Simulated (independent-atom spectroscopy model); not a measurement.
Calculated thin-foil intensities (RBEB ionisation, xraylib yields and rates) for an ideal detector. Only a fixed set of main lines is modelled (Kα, Kβ; from Sc Lℓ, Lη, Lα, Lβ1-4,6,15, Lγ1-3; from Gd Mα and Mβ, which are rough), and Siegbahn partners within 80 eV are merged at their weighted mean. Lines under 0.5 % are left out. Conditions: 300 keV beam, spectrum up to 40 keV.

Q: Every element of the compound shows at least one peak. Which elements are present, and in what ratio?

```
energy (keV)  relative intensity
       0.678                 4.2
       0.693                 1.1
       0.776                47.7
       0.791                13.7
       0.866                 2.6
       1.740               100.0
       1.836                 2.8
       2.377                 2.3
       2.519                0.69
       2.696                62.6
       2.834                22.8
       2.906                 5.3
       3.001                 4.2
       3.144                 1.5
       3.364                0.91
       4.289                 2.2
       4.730                0.69
       4.838                56.6
       5.263                25.1
       5.276                 3.8
       5.363                 5.8
       5.434                0.50
       5.613                 9.2
       6.054                 4.2
       6.335                 2.3
       6.925                60.5
       7.649                 8.2
      20.074                 9.0
      20.216                17.0
      22.715                 4.6
      23.172                0.75
      34.279                 4.2
      34.720                 7.7
      39.170                0.78
      39.258                 1.5
```

In this model the signal per atom, relative to the largest, is 0.967 for the peak at 6.925, 0.799 for the peak at 1.740, 1.00 for the peak at 2.696, 0.905 for the peak at 4.838.

A: CeCoSi₂Rh. Assignments: 0.678 Co Lℓ, 0.693 Co Lη, 0.776 Co Lα1,2, 0.791 Co Lβ1, 0.866 Co Lβ3,4, 1.740 Si Kα1,2, 1.836 Si Kβ1,3, 2.377 Rh Lℓ, 2.519 Rh Lη, 2.696 Rh Lα1,2, 2.834 Rh Lβ1, 2.906 Rh Lβ3,4, 3.001 Rh Lβ2,15, 3.144 Rh Lγ1, 3.364 Rh Lγ2,3, 4.289 Ce Lℓ, 4.730 Ce Lη, 4.838 Ce Lα1,2, 5.263 Ce Lβ1, 5.276 Ce Lβ4, 5.363 Ce Lβ3, 5.434 Ce Lβ6, 5.613 Ce Lβ2,15, 6.054 Ce Lγ1, 6.335 Ce Lγ2,3, 6.925 Co Kα1,2, 7.649 Co Kβ1,3, 20.074 Rh Kα2, 20.216 Rh Kα1, 22.715 Rh Kβ1,3, 23.172 Rh Kβ2, 34.279 Ce Kα2, 34.720 Ce Kα1, 39.170 Ce Kβ3, 39.258 Ce Kβ1. Intensity over signal per atom gives Co 60.5/0.967 ≈ 63, Si 100.0/0.799 ≈ 130, Rh 62.6/1.00 ≈ 63, Ce 56.6/0.905 ≈ 63, in the ratio 1 : 2 : 1 : 1.
